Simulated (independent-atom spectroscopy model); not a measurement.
Microprobe k-ratios of Rb₂PbO₂

Material: Rb₂PbO₂, density 5.39 g/cm³ (from a DFT-relaxed cell). k-ratios are calculated against notional pure-element standards by Monte Carlo with 8000 tracks; absorption is included, secondary fluorescence is not, and H to Be give no line. Absorption of lines under 1 keV comes from tables that are poor there, so their k-ratios are uncertain by tens of per cent; lines near an edge of the matrix are ill-defined too.

Beam 5 keV at normal incidence, take-off angle 40°.

| line | mass share (%) | k-ratio | k / mass fraction | escaping fraction | mean depth (nm) |
| --- | --- | --- | --- | --- | --- |
| Rb Lα | 41.7 | 0.439 | 1.05 | 0.94 | 52 |
| Pb Mα | 50.5 | 0.400 | 0.79 | 0.94 | 46 |
| O Kα | 7.8 | 0.0817 | 1.05 | 0.61 | 65 |

Run: 0.22 s of CPU time on 1 thread of Intel(R) Xeon(R) Processor @ 2.60GHz (shared host), peak memory 0.87 GiB. The time includes the standards where they had not yet been cached.
